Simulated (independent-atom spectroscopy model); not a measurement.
X-ray reflectivity of WO₃ / Al₂O₃

Model calculation of the specular X-ray reflectivity by Parratt recursion with Névot-Croce roughness and Henke factors; no beam divergence or background; θ is the grazing angle of incidence, not 2θ. Photon energy 17479.3 eV; layers from the top.

| layer | density (g/cm³) | thickness (nm) | roughness of its top (nm) |
| --- | --- | --- | --- |
| WO₃ | 6.56 | 3.09 | 0.88 |
| Al₂O₃ | 3.95 | substrate | 0.41 |

(θ (°), log₁₀ R): (0.100, -0.04), (0.150, -0.83), (0.200, -1.46), (0.250, -1.86), (0.300, -2.21), (0.350, -2.55), (0.400, -2.89), (0.450, -3.27), (0.500, -3.69), (0.550, -4.18), (0.600, -4.80), (0.650, -5.74), (0.700, -6.57), (0.750, -5.81), (0.800, -5.61), (0.850, -5.59), (0.900, -5.67), (0.950, -5.81), (1.000, -5.99), (1.050, -6.18), (1.100, -6.39), (1.150, -6.59), (1.200, -6.77), (1.250, -6.94), (1.300, -7.10), (1.350, -7.25), (1.400, -7.40), (1.450, -7.56), (1.500, -7.72), (1.550, -7.88), (1.600, -8.05), (1.650, -8.21), (1.700, -8.38), (1.750, -8.56), (1.800, -8.73), (1.850, -8.90)

The reflectivity stays below one half from 0.15° on. Away from its ends the grid shows 1 minimum deeper than 0.02 in log₁₀ R, and log₁₀ R is -8.9 at 1.85°.
